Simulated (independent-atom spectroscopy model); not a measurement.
## X-ray reflectivity of Ru / InP

Simulated: specular X-ray reflectivity by Parratt recursion with Névot-Croce roughness and Henke factors; no beam divergence or background; θ is the grazing angle of incidence, not 2θ. Photon energy 8047.8 eV; layers from the top.

```
layer  density (g/cm³)  thickness (nm)  roughness of its top (nm)
   Ru            11.29             1.8                        0.6
  InP             4.81       substrate                        0.6
```

| θ (°) | log₁₀ R |
| --- | --- |
| 0.1 | -0.02 |
| 0.15 | -0.03 |
| 0.2 | -0.05 |
| 0.25 | -0.08 |
| 0.3 | -0.26 |
| 0.35 | -0.69 |
| 0.4 | -0.94 |
| 0.45 | -1.13 |
| 0.5 | -1.29 |
| 0.55 | -1.43 |
| 0.6 | -1.56 |
| 0.65 | -1.68 |
| 0.7 | -1.79 |
| 0.75 | -1.90 |
| 0.8 | -2.01 |
| 0.85 | -2.11 |
| 0.9 | -2.22 |
| 0.95 | -2.32 |
| 1 | -2.43 |
| 1.05 | -2.53 |
| 1.1 | -2.64 |
| 1.15 | -2.74 |
| 1.2 | -2.85 |
| 1.25 | -2.96 |
| 1.3 | -3.07 |
| 1.35 | -3.18 |
| 1.4 | -3.30 |
| 1.45 | -3.42 |
| 1.5 | -3.54 |
| 1.55 | -3.67 |
| 1.6 | -3.79 |
| 1.65 | -3.93 |
| 1.7 | -4.06 |
| 1.75 | -4.20 |
| 1.8 | -4.35 |
| 1.85 | -4.50 |
| 1.9 | -4.65 |
| 1.95 | -4.81 |
| 2 | -4.98 |
| 2.05 | -5.15 |
| 2.1 | -5.33 |
| 2.15 | -5.52 |
| 2.2 | -5.72 |
| 2.25 | -5.92 |
| 2.3 | -6.13 |
| 2.35 | -6.34 |
| 2.4 | -6.54 |
| 2.45 | -6.71 |
| 2.5 | -6.84 |
| 2.55 | -6.92 |

The reflectivity stays below one half from 0.35° on. Away from its ends the grid shows no minima deeper than 0.02 in log₁₀ R, and log₁₀ R is -6.9 at 2.55°.
